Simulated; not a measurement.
HfSiO₄:
```cif
data_Hf2O8Si2
_chemical_formula_sum 'Hf2 Si2 O8'
_space_group_name_H-M_alt 'P 1'
_space_group_IT_number 1
_cell_length_a 5.48097
_cell_length_b 5.48097
_cell_length_c 5.48097
_cell_angle_alpha 106.968
_cell_angle_beta 106.968
_cell_angle_gamma 114.603
loop_
_space_group_symop_operation_xyz
  'x, y, z'
loop_
_atom_site_label
_atom_site_type_symbol
_atom_site_fract_x
_atom_site_fract_y
_atom_site_fract_z
_atom_site_occupancy
Hf1 Hf 0.75000 0.25000 0.50000 1
Hf2 Hf 0.00000 0.00000 0.00000 1
Si1 Si 0.25000 0.75000 0.50000 1
Si2 Si 0.50000 0.50000 0.00000 1
O1 O 0.13304 0.31809 0.81495 1
O2 O 0.06809 0.75314 0.68505 1
O3 O 0.50314 0.31809 0.18505 1
O4 O 0.06809 0.38304 0.31495 1
O5 O 0.61696 0.93191 0.68505 1
O6 O 0.68191 0.86696 0.18505 1
O7 O 0.24686 0.93191 0.31495 1
O8 O 0.68191 0.49686 0.81495 1
```

Relaxed with LDA.

**Question.** Decompose the optical modes at the zone centre into irreducible representations, and say which are infrared and Raman allowed.

**Answer.** Point group 4/mmm: Γ_opt = 2A1g + A1u + A2g + 3A2u + 4B1g + B1u + B2g + 2B2u + 5Eg + 4Eu. Infrared: A2u, Eu. Raman: A1g, B1g, B2g, Eg.

**Question.** Assign frequencies (DFPT, DFT-LDA with PAW potentials; without the LO–TO term).

**Answer.** B1u 131, B1g 161, Eg 165, Eg 206, A2g 246, Eu 254, B2g 256, A2u 299, Eg 356, Eu 379, A1u 397, B1g 398, Eu 415, A1g 440, Eg 530, B2u 565, A2u 590, B1g 630, Eu 881, Eg 937, B2u 948, A1g 979, A2u 996, B1g 1033 cm⁻¹.

Subscripts of B labels follow the axes of the standard setting.

Space group I4_1/amd. The cell was relaxed with LDA under the symmetry of its start. No spin polarisation was allowed. Spin–orbit coupling is left out wherever it is not named.

Potentials: the later of the program's two PAW sets.
